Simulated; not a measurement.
Ge₂BN (R3m), relaxed and computed with several functionals (plane waves, PAW).

```csv
functional,a (Å),c (Å),V (Å³/atom),ΔH_f (eV/atom)
r²SCAN+D4,3.333,16.410,13.15,0.26
LDA,3.306,16.313,12.87,0.15
PBE+D3(BJ),3.349,16.511,13.36,0.25
```

Typed or built starts, not in the databases checked: Ge2BN, R3m (B on 3a, N on 3a, Ge on 3a, Ge on 3a). All cells were relaxed under the symmetry of their starts (and spin orders); stability against distortions was not tested throughout. Spin–orbit coupling is left out wherever it is not named.

Potentials: the earlier of the program's two PAW sets. The files were generated under PBE; for other functionals the program regenerates the frozen cores, and for LDA and PBEsol the local potential too.

The program is a plane-wave DFT code.

Formation energies count from the lowest solids of the elements computed at the same level, not from gases.
